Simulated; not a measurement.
SiC3 in space group P-4m2 (No. 115; C on 1a, C on 2g, Si on 1c), PBEsol (plane waves, PAW). The conduction-band minimum lies on the M–Γ line, 15 % of the way from M, with 4 equivalent valleys. Second derivatives d²E/dk² of the lowest band at one valley (eV·Å²), along Cartesian directions:

| direction | d²E/dk² |
|---|---|
| [100] | 14.65 |
| [010] | 14.65 |
| [001] | 19.25 |
| [110] | 11.85 |
| [101] | 16.95 |
| [011] | 16.95 |

Q: Find the principal effective masses, the density-of-states mass and the conductivity mass.

A: Off-diagonal terms follow from H_xy = H[110] − (H_xx + H_yy)/2, and m*/mₑ = 7.620 eV·Å² over each eigenvalue: 0.40, 0.44, 0.64. One valley's DOS mass (m₁m₂m₃)^(1/3) = 0.48, conductivity mass 3/(Σ 1/mᵢ) = 0.47 mₑ.

Q: What effective density of states Nc follows at 300 K for parabolic valleys?

A: Nc = 2.509e19 × 4 × (0.48)^(3/2) ≈ 3.3e19 cm⁻³.

Q: With the computed static dielectric constant 8.88 (mean of the diagonal), estimate a hydrogenic donor's binding energy and radius.

A: E = 13.606 eV × 0.47/8.88² ≈ 81 meV; a = 0.529 Å × ε/m* ≈ 10.0 Å. Semilocal masses tend to be too small when the gap is underestimated.

The start of the workflow was typed in or built on a structure type; neither database checked (COD, Materials Project) lists it. Whether it is the stable phase at ambient conditions was not checked. Symmetry was held in the PBEsol relaxation; its stability against distortions is not shown here. Its formation energy is positive at this level, so the cell may be metastable or incomplete.

Potentials: the earlier of the program's two PAW sets. The files were generated under PBE; for other functionals the program regenerates the frozen cores, and for LDA and PBEsol the local potential too.
